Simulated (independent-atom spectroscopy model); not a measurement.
Calculated thin-foil intensities (RBEB ionisation, xraylib yields and rates) for an ideal detector. Only a fixed set of main lines is modelled (Kα, Kβ; from Sc Lℓ, Lη, Lα, Lβ1-4,6,15, Lγ1-3; from Gd Mα and Mβ, which are rough), and Siegbahn partners within 80 eV are merged at their weighted mean. Lines under 0.5 % are left out. Conditions: 300 keV beam, spectrum up to 20 keV.

Question: Which composition gives this spectrum?

| energy (keV) | relative intensity |
| --- | --- |
| 0.525 | 100.0 |
| 1.405 | 58.5 |
| 1.449 | 20.0 |
| 1.709 | 86.8 |
| 1.766 | 27.2 |
| 6.151 | 2.2 |
| 6.944 | 50.3 |
| 7.058 | 0.60 |
| 7.173 | 2.3 |
| 7.745 | 4.2 |
| 7.811 | 22.2 |
| 7.909 | 0.51 |
| 7.939 | 5.8 |
| 8.140 | 50.5 |
| 8.189 | 8.5 |
| 8.428 | 0.57 |
| 9.088 | 3.9 |
| 9.213 | 4.0 |
| 9.316 | 0.56 |
| 9.343 | 21.4 |
| 9.412 | 2.5 |
| 9.488 | 5.1 |
| 9.651 | 8.9 |
| 10.895 | 3.9 |
| 11.251 | 2.3 |

In this model the signal per atom, relative to the largest, is 0.288 for the peak at 0.525, 0.674 for the peak at 1.405, 1.00 for the peak at 1.709.

A. ErTaO₄
B. Er₂Ta₃O₆
C. Er₃TaO₇
D. ErTa₃O₉

Answer: A. Assignments: 0.525 O Kα1,2, 1.405 Er Mα1,2, 1.449 Er Mβ, 1.709 Ta Mα1,2, 1.766 Ta Mβ, 6.151 Er Lℓ, 6.944 Er Lα1,2, 7.058 Er Lη, 7.173 Ta Lℓ, 7.745 Er Lβ4, 7.811 Er Lβ1, 7.909 Er Lβ6, 7.939 Er Lβ3, 8.140 Ta Lα1,2, 8.189 Er Lβ2,15, 8.428 Ta Lη, 9.088 Er Lγ1, 9.213 Ta Lβ4, 9.316 Ta Lβ6, 9.343 Ta Lβ1, 9.412 Er Lγ2,3, 9.488 Ta Lβ3, 9.651 Ta Lβ2,15, 10.895 Ta Lγ1, 11.251 Ta Lγ2,3. Intensity over signal per atom gives O 100.0/0.288 ≈ 350, Er 58.5/0.674 ≈ 87, Ta 86.8/1.00 ≈ 87, in the ratio 4 : 1 : 1.
